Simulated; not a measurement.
Question: NaMgF$_{3}$ (cubic perovskite, space group No. 221) is relaxed with DFT-r²SCAN with PAW potentials. What lattice parameters of the conventional cell result?

Answer: a = 3.887 Å.

Question: Is it a metal or does it have a gap at this level?

Answer: A gap of 7.07 eV, indirect.

Space group Pm-3m (cubic perovskite). The workflow started from a Materials Project entry (that database holds measured and hypothetical structures alike); the Crystallography Open Database copy checked does not list it. COD files the formula under space group No. 62. Whether it is the stable phase at ambient conditions was not checked. Symmetry was held in the r²SCAN relaxation; its stability against distortions is not shown here.

Potentials: the later of the program's two PAW sets.
